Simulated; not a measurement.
AlN (rock salt, space group No. 225) at seven volumes, plane-wave PAW HSE06, scaled uniformly. One row is withheld.

```tsv
V (Å³/atom)	P (GPa)
7.447	31.72
7.693	19.54
7.938	?
8.184	-0.03
8.430	-7.87
8.675	-14.62
8.921	-20.46
```

Problem. Fit the shown pressures and predict the withheld one.

Solution. P = (3/2)B₀(x^(7/2) − x^(5/2))[1 + (3/4)(B′ − 4)(x − 1)] with x = (V₀/V)^(2/3). Least squares on the six rows gives V₀ = 8.183 Å³/atom, B₀ = 280 GPa, B′ = 3.88. At V = 7.938, x = 1.0205 and P = 9.03 GPa. The run itself gave 9.04 GPa.

Space group Fm-3m (rock salt). This is a known high-pressure phase of the composition, relaxed here at zero pressure and then scaled to the volumes above, all without thermal motion. Symmetry was held in the HSE06 relaxation; whether a distortion lowers the energy is not shown.

Potentials: the later of the program's two PAW sets.
